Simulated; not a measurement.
Input and command of a calculation (plane waves; scalar-relativistic PAW potentials unless the input names others):

```yaml
crystal:
  lattice:
    - [6.4025784696, 0.0, 0.0]
    - [0.0, 6.4025784696, 0.0]
    - [0.0, 0.0, 6.4025784696]
  atoms:
    - { symbol: Xx, position: [0.0, 0.5, 0.25] }
    - { symbol: Ca, position: [0.0, 0.5, 0.75] }
    - { symbol: Ca, position: [0.25, 0.0, 0.5] }
    - { symbol: Ca, position: [0.75, 0.0, 0.5] }
    - { symbol: Ca, position: [0.5, 0.75, 0.0] }
    - { symbol: Ca, position: [0.5, 0.25, 0.0] }
    - { symbol: Pb, position: [0.0, 0.0, 0.0] }
    - { symbol: Pb, position: [0.5, 0.5, 0.5] }
basis:
  ecutwfc: 420
kpoints:
  mp_grid: { grid: [6, 6, 6] }
hamiltonian:
  xc: pbe
scf:
  occupations: { method: gaussian, width: 0.1 }
  max_iter: 60
output:
  forces: true
  eigenvalues: true
  stress: true
relax:
  adjacent_minimum: "off"
  f_tol: 0.01
  max_steps: 80
  cell: { stress_tol: 0.05 }
```

```bash
dft run input.yaml --threads 1 --pin off --max-ram 2560MiB --backend cpu --events-out ev --progress --plain --runs-dir out
```

Problem. What is wrong with this input?

Solution. The program refuses it, because of an unknown element (crystal.atoms[0].symbol: "Ca" → "Xx"). With the sound run's settings it is accepted.

Abridged log:
```
Error: YAML parse error: error: line 7 column 17: `Xx` is not an element symbol (H … Og, case-exact)
 --> <input>:7:17
  |
5 |     - [0.0, 0.0, 6.4025784696]
6 |   atoms:
7 |     - { symbol: Xx, position: [0.0, 0.5, 0.25] }
  |                 ^ `Xx` is not an element symbol (H … Og, case-exact)
8 |     - { symbol: Ca, position: [0.0, 0.5, 0.75] }
9 |     - { symbol: Ca, position: [0.25, 0.0, 0.5] }
  |
```